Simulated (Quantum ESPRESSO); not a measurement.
# Electric field gradients in LiHF2 (changed cell)

```yaml
crystal:
  lattice:
    - [2.57297, -1.50420, 0.00000]
    - [2.57297, 1.50420, 0.00000]
    - [-2.55221, 0.00000, 4.24354]
  atoms:
    - { symbol: Li, position: [0.00000, 0.00000, 0.00000] }
    - { symbol: H, position: [0.00000, 0.00000, 0.50000] }
    - { symbol: F, position: [0.20419, 0.20419, 0.75191] }
    - { symbol: F, position: [0.79581, 0.79581, 0.24809] }
```
The cell was made here from a computed Materials Project entry: strained by -2 % along the unique axis and by +1 % across it, atoms relaxed (PBE without dispersion, pw.x of a modified build of Quantum ESPRESSO, symmetry kept). The parent is LiHF2 in C2/m; whether this form has been observed was not checked. Stability against distortions was not tested.

Principal values are ordered |Vxx| ≤ |Vyy| ≤ |Vzz|, η = (Vxx − Vyy)/Vzz, and C_Q = eQVzz/h is given by its size. Cores are frozen. Against all-electron runs on small test molecules, this scheme's |Vzz| missed by −3 to +1 % on H, −6 to +4 % (−29 % in KF) on F. The structure is static (0 K, no zero-point motion).

Quadrupole moments taken as inputs (sizes, barn, from the tables of PySCF and pymatgen): ⁷Li 0.0401, ²H 0.00286.

Question: What do the calculations give at each independent site (field gradients by a PBE PAW density (pw.x of Quantum ESPRESSO, JTH datasets) with the all-electron reconstruction of Petrilli and co-workers, 30 Ha, k-mesh 9×9×5 through Γ)?

Answer: 
```csv
site,site symmetry,Vzz (10²¹ V/m²),η_Q,∣C_Q∣ (MHz)
Li (atom 1),2/m,under 0.2,–,under 0.19 (⁷Li)
H (atom 2),2/m,0.80,0.06,0.055 (²H)
"F (atoms 3, 4)",m,10.73,0.01,–
```
